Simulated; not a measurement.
A starting guess for InMo2N:

```
CELL_PARAMETERS angstrom
      3.07511     0.00000     0.00000
     -1.53756     2.66313     0.00000
      0.00000     0.00000    13.78425
ATOMIC_POSITIONS crystal
  In 0.33333 0.66667 0.75000
  In 0.66667 0.33333 0.25000
  Mo 0.33333 0.66667 0.08600
  Mo 0.66667 0.33333 0.58600
  Mo 0.66667 0.33333 0.91400
  Mo 0.33333 0.66667 0.41400
  N  0.00000 0.00000 0.00000
  N  0.00000 0.00000 0.50000
```
Starting moments (μB, in the order of the atoms In In Mo Mo Mo Mo N N): 0.0 0.0 2.0 2.0 2.0 2.0 0.0 0.0.

Q: What pressure and largest force component does PBE (plane waves, PAW) find here?

A: 4.2 GPa and 1.41 eV/Å.

Q: Cell and atoms are relaxed under the start's symmetry. What changes?

A: The volume grows by 6.7 % and the energy changes by -72 meV/atom; space group P6_3/mmc. Structure at the end of this first relaxation, on a coarse k-mesh:
```
CELL_PARAMETERS angstrom
      3.22124     0.00000     0.00000
     -1.61062     2.78967     0.00000
      0.00000     0.00000    13.39811
ATOMIC_POSITIONS crystal
  In 0.33333 0.66667 0.75000
  In 0.66667 0.33333 0.25000
  Mo 0.33333 0.66667 0.07456
  Mo 0.66667 0.33333 0.57456
  Mo 0.66667 0.33333 0.92544
  Mo 0.33333 0.66667 0.42544
  N  0.00000 0.00000 0.00000
  N  0.00000 0.00000 0.50000
```

The start of the workflow was typed in or built on a structure type; neither database checked (COD, Materials Project) lists it. Its standing as an ambient phase is unchecked. The PBE relaxation kept the symmetry of its start; its stability against distortions is not shown here. The workflow began spin-polarised and lost its moments.

Potentials: the earlier of the program's two PAW sets.
